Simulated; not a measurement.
ThSb2 (CdI2-type structure)

Computed with an electronic-structure code (plane waves, PAW, 420 eV cutoff): PBEsol, scalar-relativistic, no spin polarisation, Γ-centred 8×8×6 mesh, 0.05 eV Gaussian smearing; PAW files: the program's generated set soft_2.

```xyz
3
Lattice="4.8873 0.0000 0.0000 -2.4436 4.2325 0.0000 0.0000 0.0000 5.8012" Properties=species:S:1:pos:R:3 pbc="T T T"
Th    0.0000    0.0000    0.0000
Sb    0.0000    2.8217    1.4831
Sb    2.4436    1.4108    4.3180
```

The start was a prototype's sites filled with these elements. The Crystallography Open Database lists the compound in space group P4/nmm, so this is a trial structure.

At this volume the pressure is -4.1 GPa, so the search was stopped short, and this level's equilibrium lies at a smaller volume.

The cell has space group P-3m1 (read at 0.01 Å). In it the stress is -4.09, -4.09, -4.11, 0.00, 0.00, 0.00 GPa and the largest force component 0.002 eV/Å. Each change below starts from this cell, without further relaxation. Stress is in GPa, positive in compression, in the order xx, yy, zz, yz, xz, xy; energies are counted from the cell above and are free energies with the smearing's entropy, which match forces and stress in a metal.

Q: What happens when atom 2 (Sb) is moved by 0.08 Å along z?

A: The energy changes by 8.3 meV per cell, and the force on it along the shift is -0.204 eV/Å (−F/u = 2.56 eV/Å²). Stress: -4.71, -4.71, -4.60, 0.00, 0.00, 0.00.
```
atom  Fx (eV/Å)     Fy      Fz
 Th1      0.000  0.000   0.166
 Sb2      0.000  0.000  -0.204
 Sb3      0.000  0.000   0.039
```
In a harmonic crystal the energy would rise by −½F·u = ½ × 2.56 × 0.08² eV = 8.2 meV, which matches.

Q: What stress follows from an engineering strain of 1 % in xy, atoms carried along?

A: -4.08, -4.09, -4.10, 0.00, 0.17, -0.19 GPa; the energy changes by 0.6 meV per cell.
```
atom  Fx (eV/Å)      Fy      Fz
 Th1      0.000   0.000   0.000
 Sb2      0.051  -0.001  -0.001
 Sb3     -0.051   0.001   0.001
```
The change of the stress over the strain gives a clamped-atom stiffness of about 19.2 GPa for this component.

No spin–orbit coupling, a notable omission for heavy elements.

Run times: 3 timed runs behind this (PBEsol single point; inputs of 3 atoms) took 5 to 16 s of wall time each, on 4 threads (processor not recorded). The program was a development build.
